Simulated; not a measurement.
LaBi and its competing phases

These are results of DFT PBE, scalar-relativistic, plane waves, PAW, not measurements. All cells share a 420 eV cutoff and Γ-centred k meshes spaced at most about 0.3 Å⁻¹ (about 0.25 or finer for metals, 2π included). No spin polarisation.

Formation energies are uncorrected and refer to the elements' standard structures at the same level.

Temperature and zero-point effects are left out. Spin–orbit coupling, which can matter for Bi, is left out.

The competitors are the elements and 3 reference phases of this chemical system (from databases or known types: La2Bi, LaBi, LaBi3), relaxed at the same level; other known phases may be missing.

The candidate was reached from: PrNd type (P-6m2).

```
CELL_PARAMETERS angstrom
4.56816 0.00000 0.00000
-2.28408 3.95614 0.00000
0.00000 0.00000 4.19790
ATOMIC_POSITIONS crystal
La 0.00000 0.00000 0.50000
Bi 0.66667 0.33333 0.00000
```

Task: Where does it stand against these competitors?

Result: Not the lowest form: another structure of the same formula lies lower. Its formation energy is -0.858 eV/atom. The lowest competing phase at this composition is this:

```csv
phase,space group,source,share of atoms,ΔE_f (eV/atom)
LaBi,Fm-3m (No. 225),Materials Project,1.0000,-1.066
```

The candidate lies 0.21 eV/atom above this phase. The candidate matches no cell in the subsets of the Crystallography Open Database and the Materials Project at hand. A phase this far over the hull is unlikely to be made. It has the tungsten carbide type.
